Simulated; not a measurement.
A run. Input:

Input:
```yaml
crystal:
  lattice:
    - [4.4137148221, 0.0, 0.0]
    - [0.0, 2.742176252, 0.0]
    - [0.0, 0.0, 4.7841028299]
  atoms:
    - { symbol: Ir, position: [0.25, 0.5, 0.3241591824] }
    - { symbol: Ir, position: [0.75, 0.5, 0.6758408176] }
    - { symbol: W, position: [0.25, 0.0, 0.8277545865] }
    - { symbol: W, position: [0.75, 0.0, 0.1722454135] }
kpoints:
  mp_grid: { grid: [13, 21, 12] }
hamiltonian:
  xc: lda
  pseudopotentials: { kind: paw }
scf:
  occupations: { method: fermi_dirac, width: 0.1 }
elastic: { mode: relaxed_ion, stencil: two_point, amplitude: 0.005, f_tol: 0.0005 }
```

Output (shortened):

```
Pseudopotential: Ir, paw, valence charge 17
Pseudopotential: W, paw, valence charge 14
Functional definition: SPW92
Crystal: 4 atoms, lattice volume = 57.903 Å³
Basis set: ecut = 420 eV, 1141 PW (Γ)
Bands: 38, of which v1, the nominal top of the filled ones, is band 31 counted from 1 (30 counted from 0)
Symmetry: 8 space group operations
Space group: Pmma (ITA 51), of the structure as read, at distance tolerance 3.9e-5 Å
k-points: 539 of 3276
the search or the solves at the SCF's close seem to have found levels that the self-consistency loop had missed (the run counts 1) …
SCF 1 converged in 10 iterations: F = -43587.829293 eV  dr2 = 8.60e-15
relax step   1: F+E_penalty+E_count = -43587.82929287 eV  Δ(F+E_penalty+E_count) = +0.000e0 eV  max|allowed force component| = 1.937e-2 eV/Å  Δτ_max = 0.0000 Å  (10 SCF iters, accepted)
Crystal: 4 atoms, lattice volume = 57.903 Å³
SCF 2 converged in 10 iterations: F = -43587.829244 eV  dr2 = 9.86e-15
relax step   2: F+E_penalty+E_count = -43587.82924433 eV  Δ(F+E_penalty+E_count) = +4.854e-5 eV  max|allowed force component| = 3.152e-2 eV/Å  Δτ_max = 0.0026 Å  (10 SCF iters, rejected (line search))
Crystal: 4 atoms, lattice volume = 57.903 Å³
SCF 3 converged in 7 iterations: F = -43587.829312 eV  dr2 = 9.34e-14
relax step   3: F+E_penalty+E_count = -43587.82931248 eV  Δ(F+E_penalty+E_count) = -1.961e-5 eV  max|allowed force component| = 5.646e-4 eV/Å  Δτ_max = 0.0010 Å  (7 SCF iters, accepted)
Crystal: 4 atoms, lattice volume = 57.903 Å³
SCF 4 converged in 9 iterations: F = -43587.829312 eV  dr2 = 0.0
relax step   4: F+E_penalty+E_count = -43587.82931249 eV  Δ(F+E_penalty+E_count) = -1.662e-8 eV  max|allowed force component| = 3.210e-5 eV/Å  Δτ_max = 0.0000 Å  (9 SCF iters, accepted)
Crystal: 4 atoms, lattice volume = 57.903 Å³
SCF 5 converged in 12 iterations: F = -43587.829312 eV  dr2 = 1.62e-18
Crystal: 4 atoms, lattice volume = 57.613 Å³
SCF 6 converged in 10 iterations: F = -43587.825458 eV  dr2 = 1.10e-14
relax step   1: F+E_penalty+E_count = -43587.82545775 eV  Δ(F+E_penalty+E_count) = +0.000e0 eV  max|allowed force component| = 1.915e-2 eV/Å  Δτ_max = 0.0000 Å  (10 SCF iters, accepted)
Crystal: 4 atoms, lattice volume = 57.613 Å³
SCF 7 converged in 7 iterations: F = -43587.825478 eV  dr2 = 1.60e-14
relax step   2: F+E_penalty+E_count = -43587.82547804 eV  Δ(F+E_penalty+E_count) = -2.029e-5 eV  max|allowed force component| = 3.828e-4 eV/Å  Δτ_max = 0.0010 Å  (7 SCF iters, accepted)
Crystal: 4 atoms, lattice volume = 57.613 Å³
SCF 8 converged in 6 iterations: F = -43587.825478 eV  dr2 = 2.47e-19
Crystal: 4 atoms, lattice volume = 58.192 Å³
SCF 9 converged in 10 iterations: F = -43587.826695 eV  dr2 = 1.20e-14
relax step   1: F+E_penalty+E_count = -43587.82669474 eV  Δ(F+E_penalty+E_count) = +0.000e0 eV  max|allowed force component| = 1.846e-2 eV/Å  Δτ_max = 0.0000 Å  (10 SCF iters, accepted)
Crystal: 4 atoms, lattice volume = 58.192 Å³
SCF 10 converged in 7 iterations: F = -43587.826715 eV  dr2 = 1.45e-14
relax step   2: F+E_penalty+E_count = -43587.82671474 eV  Δ(F+E_penalty+E_count) = -2.000e-5 eV  max|allowed force component| = 7.376e-4 eV/Å  Δτ_max = 0.0009 Å  (7 SCF iters, accepted)
Crystal: 4 atoms, lattice volume = 58.192 Å³
SCF 11 converged in 9 iterations: F = -43587.826715 eV  dr2 = 1.98e-19
[...]
relax step   3: F+E_penalty+E_count = -43587.82842796 eV  Δ(F+E_penalty+E_count) = -1.462e-8 eV  max|allowed force component| = 1.696e-4 eV/Å  Δτ_max = 0.0000 Å  (9 SCF iters, accepted)
Crystal: 4 atoms, lattice volume = 57.903 Å³
SCF 42 converged in 6 iterations: F = -43587.828428 eV  dr2 = 0.0
Crystal: 4 atoms, lattice volume = 57.903 Å³
k-points: 959 of 3276
SCF 43 converged in 8 iterations: F = -43587.828376 eV  dr2 = 6.75e-14
relax step   1: F+E_penalty+E_count = -43587.82837556 eV  Δ(F+E_penalty+E_count) = +0.000e0 eV  max|allowed force component| = 5.810e-4 eV/Å  Δτ_max = 0.0000 Å  (8 SCF iters, accepted)
Crystal: 4 atoms, lattice volume = 57.903 Å³
SCF 44 converged in 9 iterations: F = -43587.828376 eV  dr2 = 0.0
relax step   2: F+E_penalty+E_count = -43587.82837559 eV  Δ(F+E_penalty+E_count) = -2.476e-8 eV  max|allowed force component| = 8.653e-7 eV/Å  Δτ_max = 0.0000 Å  (9 SCF iters, accepted)
Crystal: 4 atoms, lattice volume = 57.903 Å³
SCF 45 converged in 6 iterations: F = -43587.828376 eV  dr2 = 0.0
Crystal: 4 atoms, lattice volume = 57.903 Å³
SCF 46 converged in 8 iterations: F = -43587.828376 eV  dr2 = 6.76e-14
relax step   1: F+E_penalty+E_count = -43587.82837556 eV  Δ(F+E_penalty+E_count) = +0.000e0 eV  max|allowed force component| = 5.810e-4 eV/Å  Δτ_max = 0.0000 Å  (8 SCF iters, accepted)
Crystal: 4 atoms, lattice volume = 57.903 Å³
SCF 47 converged in 10 iterations: F = -43587.828375 eV  dr2 = 1.09e-19
relax step   2: F+E_penalty+E_count = -43587.82837548 eV  Δ(F+E_penalty+E_count) = +8.147e-8 eV  max|allowed force component| = 1.085e-3 eV/Å  Δτ_max = 0.0001 Å  (10 SCF iters, rejected (line search))
Crystal: 4 atoms, lattice volume = 57.903 Å³
SCF 48 converged in 10 iterations: F = -43587.828376 eV  dr2 = 0.0
relax step   3: F+E_penalty+E_count = -43587.82837559 eV  Δ(F+E_penalty+E_count) = -2.472e-8 eV  max|allowed force component| = 1.709e-5 eV/Å  Δτ_max = 0.0000 Å  (10 SCF iters, accepted)
Crystal: 4 atoms, lattice volume = 57.903 Å³
SCF 49 converged in 6 iterations: F = -43587.828376 eV  dr2 = 0.0
SCF converged after 12 iterations
Stability not checked: this state was not tested for a lower state beside it, because too few of the mixer's solves of this state at the end of the SCF gave a …
Free energy (F): -43587.829312 eV
Harris-Foulkes:  -43587.829312 eV  (|F-HF|=1.46e-11)
Internal energy: -43587.750588 eV  (E = F + TS)
E sigma→0 (E₀):  -43587.789950 eV
Entropy (-TS):   -0.078725 eV (-19.681 meV/atom)
Fermi energy:    24.383224 eV
--- Per-component energies (eV) ---
  E_band       = -308.185744
  E_kinetic    = 2153.868131
  E_local      = -3354.813566  (includes V_loc(G=0)·N_el)
  E_nonlocal   = 171.818687
  E_hartree    = 1270.043013
  E_xc         = -1066.336555
  E_vxc        = -1082.077924  (∫ρ·V_xc dr)
  E_paw        = -34525.957882  (= ΣΔE_a)
  E_vpaw       = -737.067070  (= ΣTr[D̂ρ^β])
  E_aug_tail   = -0.000028  (compensation charges beyond the density's cutoff)
  E_ewald      = -8237.761898
  E_core_change = 1.389510  (= ΣΔE_core)
  E_smearing   = -0.078725  (= −TS)
  E_closure    =  0.000000  (closes the sum)
  Σ components = -43587.829312   (vs F -43587.829312, Δ=0.00e0)
--- Forces (eV/Å), atoms counted from 1 ---
  atom   1  Ir     0.00000000     0.00000000    -0.00001067
  atom   2  Ir     0.00000000     0.00000000     0.00001067
  atom   3  W      0.00000000     0.00000000     0.00003210
  atom   4  W      0.00000000     0.00000000    -0.00003210
  max |Σ_I F_I| component: 0.00e0 eV/Å
--- Stress (GPa, compression-positive) ---
        0.319151       0.000000       0.000000
        0.000000       0.039428       0.000000
        0.000000       0.000000      -0.001211
  P = ⅓ Tr σ = 0.1191 GPa (1.191 kbar)
--- Band table (eV; the first three rows and the last of 539) ---
  k-point 0: bands = ["-68.0219", "-68.0054", "-49.3829", "-49.3260", "-24.9630", "-24.8912", "-24.7818", "-24.7540", "-24.6725", "-24.6414", "-13.8695", "-13.7946", "-13.5357", "-13.3533", "-13.1963", "-13.1231", "14.1675", "17.2187", "17.7787", "17.9175", …
  k-point 1: bands = ["-68.0219", "-68.0054", "-49.3829", "-49.3260", "-24.9626", "-24.8904", "-24.7815", "-24.7543", "-24.6724", "-24.6415", "-13.8695", "-13.7957", "-13.5387", "-13.3534", "-13.1966", "-13.1230", "14.2391", "17.2745", "17.7907", "17.9199", …
  k-point 2: bands = ["-68.0219", "-68.0055", "-49.3829", "-49.3261", "-24.9617", "-24.8880", "-24.7808", "-24.7553", "-24.6721", "-24.6417", "-13.8695", "-13.7984", "-13.5469", "-13.3537", "-13.1974", "-13.1230", "14.4499", "17.4178", "17.7913", "17.9636", …
  k-point 538: bands = ["-67.9954", "-67.9935", "-49.2988", "-49.2922", "-25.0450", "-25.0399", "-24.9032", "-24.8947", "-24.7119", "-24.7079", "-14.0272", "-14.0156", "-13.7734", "-13.7645", "-13.3424", "-13.3199", "17.4640", "17.4963", "17.6868", "17.7017", …
--- Elastic constants: 6 strain directions × 2 members + reference (group order 8) ---
  dense FFT box of the reference and of every strained cell: 30×20×36
  strains applied: 11, 22, 33, 23, 13, 12; error gains …
  reference relaxed by the batch: 4 steps …
  largest displacement 9.7e-4 Å; the constants are those of the deck's cell at these positions:
  atoms:
    - { symbol: Ir, position: [0.25, 0.5, 0.3239560389270347] }
    - { symbol: Ir, position: [0.75, 0.5, 0.6760439610729654] }
    - { symbol: W, position: [0.25, 0.0, 0.8276924457025215] }
    - { symbol: W, position: [0.75, 0.0, 0.17230755429747846] }
  C = ∂σ_k/∂η_j (tension-positive GPa; Voigt order 11 22 33 23 13 12):
       712.017    212.435    243.617      0.000      0.000      0.000
       212.175    731.862    190.951      0.000      0.000      0.000
       243.402    190.862    663.771      0.000      0.000      0.000
         0.000      0.000      0.000    175.981      0.000      0.000
         0.000      0.000      0.000      0.000    195.551      0.000
         0.000      0.000      0.000      0.000      0.000    207.512
  reference stress σ⁰ (GPa):     -0.319     -0.039      0.001      0.000      0.000      0.000
  moduli (Voigt/Reuss/Hill, GPa): K = 377.90/377.29/377.60   G = 213.20/209.21/211.21   E = 534.04   ν = 0.264
  mechanically stable: yes (min eigenvalue of sym C = 175.98 GPa)
  harmonic check of the ions' relaxations: strain 12: 1 pair too noisy to judge …
  the stresses are not corrected for the forces that the relaxations left standing (`elastic.f_tol`)
  strain η (Voigt 11):  stress-route row diagonal C_11 = 712.02 GPa, energy-path curvature d²(F+E_count+ΔE)/dδ²/Ω₀ = 712.01 GPa
         δ    σ_11 (GPa)             F (eV)   n_scf  n_hpsi   n_pw
    -5.000e-3      -3.9474      -43587.8254780       6  224933   1152   relax 2 steps, max|allowed force component| 3.83e-4 eV/Å
     5.000e-3       3.1727      -43587.8267148       6  224565   1160   relax 3 steps, max|allowed force component| 3.34e-6 eV/Å
  strain η (Voigt 22):  stress-route row diagonal C_22 = 731.86 GPa, energy-path curvature d²(F+E_count+ΔE)/dδ²/Ω₀ = 731.75 GPa
         δ    σ_22 (GPa)             F (eV)   n_scf  n_hpsi   n_pw
    -5.000e-3      -3.7856      -43587.8258838       6  224870   1154   relax 2 steps, max|allowed force component| 6.56e-5 eV/Å
     5.000e-3       3.5330      -43587.8261309       6  224612   1160   relax 2 steps, max|allowed force component| 1.05e-4 eV/Å
  strain η (Voigt 33):  stress-route row diagonal C_33 = 663.77 GPa, energy-path curvature d²(F+E_count+ΔE)/dδ²/Ω₀ = 663.71 GPa
         δ    σ_33 (GPa)             F (eV)   n_scf  n_hpsi   n_pw
    -5.000e-3      -3.3895      -43587.8262735       6  224808   1154   relax 3 steps, max|allowed force component| 1.11e-5 eV/Å
     5.000e-3       3.2482      -43587.8263561       6  225029   1164   relax 3 steps, max|allowed force component| 4.16e-5 eV/Å
  strain η (Voigt 23):  stress-route row diagonal C_44 = 175.98 GPa, energy-path curvature d²(F+E_count+ΔE)/dδ²/Ω₀ = 175.96 GPa
         δ    σ_23 (GPa)             F (eV)   n_scf  n_hpsi   n_pw
    -5.000e-3      -0.8799      -43587.8285183       6  371446   1158   relax 3 steps, max|allowed force component| 2.66e-4 eV/Å
     5.000e-3       0.8799      -43587.8285183       6  371440   1158   relax 2 steps, max|allowed force component| 1.97e-4 eV/Å
  strain η (Voigt 13):  stress-route row diagonal C_55 = 195.55 GPa, energy-path curvature d²(F+E_count+ΔE)/dδ²/Ω₀ = 195.65 GPa
         δ    σ_13 (GPa)             F (eV)   n_scf  n_hpsi   n_pw
    -5.000e-3      -0.9778      -43587.8284280       6  362725   1156   relax 4 steps, max|allowed force component| 1.46e-5 eV/Å
     5.000e-3       0.9777      -43587.8284280       6  362794   1156   relax 3 steps, max|allowed force component| 1.70e-4 eV/Å
  strain η (Voigt 12):  stress-route row diagonal C_66 = 207.51 GPa, energy-path curvature d²(F+E_count+ΔE)/dδ²/Ω₀ = 207.61 GPa
         δ    σ_12 (GPa)             F (eV)   n_scf  n_hpsi   n_pw
    -5.000e-3      -1.0376      -43587.8283756       6  400310   1156   relax 2 steps, max|allowed force component| 8.65e-7 eV/Å
     5.000e-3       1.0376      -43587.8283756       6  400056   1156   relax 3 steps, max|allowed force component| 1.71e-5 eV/Å
```

Cost: around 40 core-minutes (rough) on shared cores.

The workflow started from a Materials Project entry (that database holds measured and hypothetical structures alike); the Crystallography Open Database files this formula in space group No. 51, but the cells were not matched. Whether it is the stable phase at ambient conditions was not checked. The LDA relaxation kept the symmetry of its start; of distortions, only those at the zone centre were tested. No spin polarisation was allowed. As this level gives no gap, shear constants depend on the k-mesh and smearing (Fermi–Dirac, 0.1 eV here). Axis ratios of metals converge slowly with the k-mesh, so a and c are less sure than the volume. On the denser mesh and wider smearing of the elastic run this cell carries a stress of 0.3 GPa. Scalar-relativistic: spin–orbit coupling is off unless named, which matters more the heavier the elements.

Potentials: the later of the program's two PAW sets.

The program is a plane-wave DFT code.
